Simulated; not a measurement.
Relaxed Cu3N (ReO3 type, space group Pm-3m):

```yaml
crystal:
  lattice:
    - [3.82697, 0.00000, 0.00000]
    - [0.00000, 3.82697, 0.00000]
    - [0.00000, 0.00000, 3.82697]
  atoms:
    - { symbol: N, position: [0.00000, 0.00000, 0.00000] }
    - { symbol: Cu, position: [0.50000, 0.00000, 0.00000] }
    - { symbol: Cu, position: [0.00000, 0.00000, 0.50000] }
    - { symbol: Cu, position: [0.00000, 0.50000, 0.00000] }
```

Two-dimensional scan of atom 4 (Cu, nearest neighbour N at 1.913 Å; its periodic images, 3.8 Å or more away, move with it): u runs along (0.707, 0.707, 0.000), v along (0.000, 0.000, 1.000) (Cartesian). Cell and other atoms are fixed.

Method: PBE (plane waves to 420 eV, PAW, scalar-relativistic). k mesh 7×7×7 (Γ-centred), Fermi-Dirac smearing 0.05 eV. The energy includes the smearing's −TS. Cu3N is run without spin polarisation. Cu3N was relaxed with its symmetry unable to fall. ΔE is measured from the undisplaced structure. Axes are in Å.

Estimate the ΔE (eV/cell) for all points of the grid u = -0.290, -0.145, 0.000, 0.145, 0.290 by v = -0.290, -0.145, 0.000, 0.145, 0.290.

ΔE (eV/cell), with u across and v down:

```tsv
v \ u	-0.290	-0.145	0.000	0.145	0.290
-0.290	0.534	0.198	0.090	0.198	0.534
-0.145	0.486	0.132	0.020	0.132	0.486
0.000	0.473	0.113	0.000	0.113	0.473
0.145	0.486	0.132	0.020	0.132	0.486
0.290	0.534	0.198	0.090	0.198	0.534
```

(A displaced cell: forces are minus the slopes of the energy, force constants its curvatures, and phonons follow from these.)
